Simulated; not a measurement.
Data:

Co₃C:
```cif
data_CCo3
_chemical_formula_sum 'C1 Co3'
_space_group_name_H-M_alt 'P 1'
_space_group_IT_number 1
_cell_length_a 3.71469
_cell_length_b 3.71469
_cell_length_c 3.71469
_cell_angle_alpha 60.000
_cell_angle_beta 60.000
_cell_angle_gamma 60.000
loop_
_space_group_symop_operation_xyz
  'x, y, z'
loop_
_atom_site_label
_atom_site_type_symbol
_atom_site_fract_x
_atom_site_fract_y
_atom_site_fract_z
_atom_site_occupancy
C1 C 0.00000 0.00000 0.00000 1
Co1 Co 0.50000 0.50000 0.50000 1
Co2 Co 0.25000 0.25000 0.25000 1
Co3 Co 0.75000 0.75000 0.75000 1
```
The run is spin-polarised.

This is the PBEsol-relaxed structure.

### Question
All from the unnamed program at the PBEsol level (PAW), unless another level is named. Estimate the magnetic order.

### Answer
ferromagnetic.

Space group Fm-3m. The cell is a constructed one: a structure type filled with these elements; neither database checked (COD, Materials Project) lists it. Whether it is the stable phase at ambient conditions was not checked. The cell was relaxed with PBEsol under the symmetry of its start; its stability against distortions is not shown here. The final state is ferromagnetic, chosen from 3 collinear starts compared on coarse meshes (ties went to the first, and starts can fall back to one state), not a proven ground state.

Potentials: the earlier of the program's two PAW sets. The files were generated under PBE; for other functionals the program regenerates the frozen cores, and for LDA and PBEsol the local potential too.
